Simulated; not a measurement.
**Energy ranking of Ru2S3 structures**

All numbers below come from DFT PBE, scalar-relativistic, plane waves, PAW. All cells share a 420 eV cutoff and Γ-centred k meshes spaced at most about 0.3 Å⁻¹ (about 0.25 or finer for metals, 2π included). No spin polarisation.

The zero of energy is the elements' standard structures at the same level; no fitted shifts are applied.

Temperature and zero-point effects are left out. The comparison covers the computed candidates alone. Weakly bound directions are ill-defined at this level, which has no dispersion term (P-3m1, P4mm), and this can change margins and order among such cells. The reference form of S is held partly by dispersion forces, which this level lacks.

Invented guesses were relaxed alike, and ends that match in structure were merged. ΔE counts from the first row. Coordination counts S atoms around Ru (those within 1.25 times the shortest such distance or 1.15 times the sum of covalent radii; a plus sign parts nearer from farther groups). The ends were matched against large subsets of the Crystallography Open Database and the Materials Project, so a missing match doesn't prove that a structure is unreported.

```tsv
#	reached from	type and space group	atoms	Å³/atom	coordination	ΔE (meV/atom)	gap on mesh (eV)	in databases
1	random cell	P-6m2 (No. 187)	5	16.4	Ru 3+3	0	0.00	no match
2	Mg3Sb2 type (P-3m1)	P-3m1 (No. 164)	5	19.1	Ru 3+3	91	0.00	no match
3	random cell	P4mm (No. 99)	5	23.5	Ru 6	114	0.00	no match
```

The lowest: Space group P-6m2 (No. 187), hexagonal, a = 3.564 Å, c = 7.437 Å. Ru is surrounded by 3 S at 2.28 Å, 3 S at 2.55 Å and 1 Ru at 3.01 Å; S on a site of symmetry 3m is surrounded by 3 Ru at 2.28 Å and 1 S at 2.47 Å; around S on a site of symmetry -6m2 lie 6 Ru at 2.55 Å. Its energy over the elements is −0.25 eV/atom. A negative formation energy is needed for stability but isn't enough: competing phases decide. An observed structure of this formula, if there is one, may be missing.

```cif
data_structure
_symmetry_space_group_name_H-M 'P-6m2'
_symmetry_Int_Tables_number 187
_cell_length_a 3.5639
_cell_length_b 3.5639
_cell_length_c 7.4373
_cell_angle_alpha 90.000
_cell_angle_beta 90.000
_cell_angle_gamma 120.000
_cell_volume 81.81
loop_
_atom_site_label
_atom_site_type_symbol
_atom_site_symmetry_multiplicity
_atom_site_Wyckoff_symbol
_atom_site_fract_x
_atom_site_fract_y
_atom_site_fract_z
_atom_site_occupancy
Ru1 Ru 2 g 0.00000 0.00000 0.29791 1
S1 S 2 i 0.66667 0.33333 0.16605 1
S2 S 1 d 0.33333 0.66667 0.50000 1
```

The second: Space group P-3m1 (No. 164), trigonal, a = 3.451 Å, c = 9.242 Å. Around Ru lie 3 S at 2.25 Å and 3 S at 2.64 Å; S on a site of symmetry 3m is surrounded by 3 Ru at 2.25 Å; around S on a site of symmetry -3m lie 6 Ru at 2.64 Å. Counting S atoms around Ru, the first and the second both have Ru 3+3. Cells relaxed within their symmetry can be saddle points.

```
CELL_PARAMETERS angstrom
3.45143 0.00000 0.00000
-1.72572 2.98903 0.00000
0.00000 0.00000 9.24238
ATOMIC_POSITIONS crystal
Ru 0.33333 0.66667 0.18772
Ru 0.66667 0.33333 0.81228
S 0.33333 0.66667 0.70037
S 0.66667 0.33333 0.29963
S 0.00000 0.00000 0.00000
```

Some types were kept out of the candidates beforehand, so the set may lack a known form.
